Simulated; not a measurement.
PaSb in the CsCl-type structure

Method: PBEsol, scalar-relativistic; collinear spin; PAW, 420 eV, Γ-centred 8×8×8 mesh, 0.05 eV Gaussian smearing; PAW files: the program's generated set soft_2.

```yaml
crystal:
  lattice:
    - [3.66590, 0.00000, 0.00000]
    - [0.00000, 3.66590, 0.00000]
    - [0.00000, 0.00000, 3.66590]
  atoms:
    - { symbol: Pa, position: [0.00000, 0.00000, 0.00000] }
    - { symbol: Sb, position: [0.50000, 0.50000, 0.50000] }
```

This is a trial structure: such lanthanide and actinide compounds mostly take the rock-salt structure.

Magnetic state: non-magnetic, site spin moments none.

The run above is the reference. The same cell was run again with other input settings; several of them aren't fit for production, so the rows show the settings' effect and aren't properties of the material.

| keys changed | outcome | ΔE (meV/atom) | P (GPa) | gap on the mesh (eV) | cell moment (μB) | largest force component (eV/Å) | SCF iterations | rough core-seconds | new warnings |
| --- | --- | --- | --- | --- | --- | --- | --- | --- | --- |
| none (reference) | converged | 0.0 | 0.0 | metal | 0.00 | 0.000 | – | – | – |
| basis.ecutwfc: 420 → "350 eV" | converged | 3.4 | 0.0 | metal | 0.00 | 0.000 | 15 | 15 | cutoff below recommended |
| scf.algorithm: "density_mixing" | converged | 0.0 | 0.0 | metal | 0.00 | 0.000 | 15 | 18 | – |
| accuracy: "medium" | converged | 0.0 | 0.0 | metal | 0.00 | 0.000 | 15 | 24 | – |

ΔE is the energy with the smearing extrapolated to zero. It is left out where the change alters the Hamiltonian or the spin treatment. The varied runs start from atomic densities (corrected by the program's trained start where that serves), with the default search for lower states unless a row changes it.

Q: What happens with these changes: scf.occupations.width: 0.05 → null; scf.occupations.method: "gaussian" → "tetrahedron"?

A: outcome converged, ΔE (meV/atom) -2.4, P (GPa) 0.1, gap on the mesh (eV) metal, cell moment (μB) 0.00, largest force component (eV/Å) 0.000, SCF iterations 20, rough core-seconds 29, new warnings band table not solved further; stability check not made; tetrahedron derivatives may miss energy slope.

Changing scf.algorithm only steers the path to self-consistency, so the energy stays within 0.5 meV/atom.

2 further runs (cut off, refused for memory, with changed atoms or starts, or in doubt) are left out.

Of the reference: No spin–orbit coupling, a notable omission for heavy elements. The starting moments died out; a magnetic state reached from other starts isn't excluded.

Hardware used for the timed runs behind this: 4 threads of Arm Neoverse N1. The hosts were shared with other jobs. The program was a development build.
